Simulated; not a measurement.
A starting guess for Si6BAs:

```yaml
crystal:
  lattice:
    - [-2.71550, 2.71550, 5.43100]
    - [2.71550, -2.71550, 5.43100]
    - [2.71550, 2.71550, -5.43100]
  atoms:
    - { symbol: B, position: [0.00000, 0.00000, 0.00000] }
    - { symbol: Si, position: [0.37500, 0.37500, 0.50000] }
    - { symbol: Si, position: [0.75000, 0.25000, 0.50000] }
    - { symbol: Si, position: [0.12500, 0.62500, 0.00000] }
    - { symbol: Si, position: [0.25000, 0.75000, 0.50000] }
    - { symbol: Si, position: [0.62500, 0.12500, 0.00000] }
    - { symbol: As, position: [0.50000, 0.50000, 0.00000] }
    - { symbol: Si, position: [0.87500, 0.87500, 0.50000] }
```

Question: What pressure and largest force component does r²SCAN in a plane-wave PAW code find here?

Answer: -5.4 GPa and 1.53 eV/Å.

Question: Cell and atoms are relaxed under the start's symmetry. What changes?

Answer: The volume shrinks by 9.1 % and the energy changes by -205 meV/atom; space group I-42m. Structure at the end of this first relaxation, on a coarse k-mesh:
```yaml
crystal:
  lattice:
    - [-2.63207, 2.63207, 5.25276]
    - [2.63207, -2.63207, 5.25276]
    - [2.63207, 2.63207, -5.25276]
  atoms:
    - { symbol: B, position: [0.00000, 0.00000, 0.00000] }
    - { symbol: Si, position: [0.33594, 0.33594, 0.43621] }
    - { symbol: Si, position: [0.75000, 0.25000, 0.50000] }
    - { symbol: Si, position: [0.10027, 0.66406, 0.00000] }
    - { symbol: Si, position: [0.25000, 0.75000, 0.50000] }
    - { symbol: Si, position: [0.66406, 0.10027, 0.00000] }
    - { symbol: As, position: [0.50000, 0.50000, 0.00000] }
    - { symbol: Si, position: [0.89973, 0.89973, 0.56379] }
```

The start of the workflow was typed in or built on a structure type; neither database checked (COD, Materials Project) lists it. Its standing as an ambient phase is unchecked. The cell was relaxed with r²SCAN under the symmetry of its start; whether a distortion lowers the energy is not shown.

Potentials: the earlier of the program's two PAW sets. The files were generated under PBE; for other functionals the program regenerates the frozen cores, and for LDA and PBEsol the local potential too.
